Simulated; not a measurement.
An input:

Input:
```yaml
crystal:
  lattice:
    - [5.0815311048, 0.0, 0.0]
    - [0.0, 5.0815311048, 0.0]
    - [0.0, 0.0, 3.4435761323]
  atoms:
    - { symbol: Pb, position: [0.0, 0.0, 0.0] }
    - { symbol: Pb, position: [0.5, 0.5, 0.5] }
    - { symbol: O, position: [0.3079507833, 0.3079507833, 0.0] }
    - { symbol: O, position: [0.6920492167, 0.6920492167, 0.0] }
    - { symbol: O, position: [0.1920492167, 0.8079507833, 0.5] }
    - { symbol: O, position: [0.8079507833, 0.1920492167, 0.5] }
kpoints:
  mp_grid: { grid: [8, 8, 12] }
  band_path:
    path:
      - [[0.0, 0.0, 0.0], [0.0, 0.5, 0.0], [0.5, 0.5, 0.0], [0.0, 0.0, 0.0], [0.0, 0.0, 0.5], [0.0, 0.5, 0.5], [0.5, 0.5, 0.5], [0.0, 0.0, 0.5]]  # Γ-X-M-Γ-Z-R-A-Z
      - [[0.0, 0.5, 0.0], [0.0, 0.5, 0.5]]  # X-R
      - [[0.5, 0.5, 0.0], [0.5, 0.5, 0.5]]  # M-A
    npoints: 12
basis: { xc_grid: 2 }
hamiltonian:
  xc: pbe
  pseudopotentials: { kind: paw }
scf:
  n_extra_bands: 12
  convergence: { dr2_threshold: 0.0000000001 }
  occupations: { method: gaussian, width: 0.05 }
checkpoint: { write: metal.run }
output:
  forces: true
  stress: true
  eigenvalues: true
  cutoff_correction: 700 eV
  dos:
    e_range: [-15.0, 12.0]
    de: 0.05
    nscf_kmesh: { grid: [12, 12, 18] }
    projected: { site_lists: { cell: [O, Pb] } }
```

Q: How many symmetry operations and irreducible k-points will the run report?

A: 16 operations, 105 of 768 k-points.

Q: With a cutoff of 420 eV, how many plane waves at Γ?

A: 1747.

It took about 50 core-seconds (a rough figure) on shared server cores.

Space group P4_2/mnm (rutile). The PBE relaxation kept the symmetry of its start; of distortions, only those at the zone centre were tested. Scalar-relativistic: spin–orbit coupling is off unless named, which matters more the heavier the elements.

Potentials: the later of the program's two PAW sets.

The program is a plane-wave DFT code.
